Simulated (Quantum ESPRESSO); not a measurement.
Field gradients of CsCaBr3 from PBE PAW (JTH datasets; density from pw.x of a modified build of Quantum ESPRESSO, gradients reconstructed from it by a script), 20 Ha, k-mesh 4×4×4 through Γ:

```xyz
5
Lattice="5.6801 0.0000 0.0000 0.0000 5.6801 0.0000 0.0000 0.0000 5.7658" Properties=species:S:1:pos:R:3 pbc="T T T"
Cs     0.0000     0.0000     0.0000
Ca     2.8401     2.8401     2.8829
Br     2.8401     0.0000     2.8829
Br     0.0000     2.8401     2.8829
Br     2.8401     2.8401     0.0000
```
The cell was made here from a computed Materials Project entry: strained by +1 % along the cube axis and by -0.5 % across it, atoms relaxed (PBE without dispersion, pw.x of Quantum ESPRESSO, symmetry kept). The parent is CsCaBr3 in Pm-3m; whether this form has been observed was not checked. Stability against distortions was not tested.

Vzz is the sum of three terms, each taken along its main axis: the smooth valence density, the ions (nucleus and frozen core) with the augmentation charges of all other spheres, and the all-electron minus smooth density in the atom's own sphere. The split hangs on the datasets.  Cores are frozen. Against all-electron runs on small test molecules, this scheme's |Vzz| missed by −5 % on Br. Ca had no test against all-electron runs.

```
site              smooth valence density  ions and other spheres  own sphere  Vzz (a.u.)
----------------  ----------------------  ----------------------  ----------  ----------
Ca (atom 2)                        0.010                  -0.010           …           …
Br1 (atoms 3, 4)                  -0.196                   0.218           …           …
Br2 (atom 5)                      -0.183                   0.206           …           …
```

Task: Complete the blanks.

Result: 
- Ca (atom 2), own sphere: 0.048
- Ca (atom 2), Vzz (a.u.): 0.047
- Br1 (atoms 3, 4), own sphere: 0.901
- Br1 (atoms 3, 4), Vzz (a.u.): 0.923
- Br2 (atom 5), own sphere: 0.953
- Br2 (atom 5), Vzz (a.u.): 0.977
